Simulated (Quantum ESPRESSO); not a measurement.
```
CELL_PARAMETERS angstrom
      5.01048     0.00000     0.00000
     -2.50524     4.33920     0.00000
      0.00000     0.00000     5.65131
ATOMIC_POSITIONS crystal
  Si 0.00000 0.50000 0.66667
  Si 0.50000 0.00000 0.00000
  Si 0.50000 0.50000 0.33333
  O  0.79337 0.58673 0.50000
  O  0.20663 0.79337 0.83333
  O  0.41327 0.20663 0.16667
  O  0.20663 0.41327 0.50000
  O  0.79337 0.20663 0.83333
  O  0.58673 0.79337 0.16667
```
The cell was made here from a computed Materials Project entry: strained by +2 % along the unique axis and by -1 % across it, atoms relaxed (PBE without dispersion, pw.x of a modified build of Quantum ESPRESSO, symmetry kept). The parent is SiO2 in P6₂22; whether this form has been observed was not checked. Stability against distortions was not tested.

A lattice sum over point charges, one formal value an element (Si +4, O -2), with no Sternheimer factor, costs far less than a self-consistent run. Taken along the main axis of each site's self-consistent tensor, it gives:

```json
[
 {"site": "Si (atoms 1, 2, 3)", "V along that axis, point charges (a.u.)": "-0.036"},
 {"site": "O (atoms 4, 5, 6, 7, 8, 9)", "V along that axis, point charges (a.u.)": "0.444"}
]
```

How do the values of a PBE PAW density (pw.x of Quantum ESPRESSO, JTH datasets) with the all-electron reconstruction of Petrilli and co-workers compare?


```csv
site,"Vzz, PAW (a.u.)",PAW over point charges
Si,0.090,-2.5
O,0.973,2.2
```
Along that axis the sign differs on Si.  Cores are frozen. Against all-electron runs on small test molecules, this scheme's |Vzz| missed by −6 % on Si, −2 to +6 % on O.
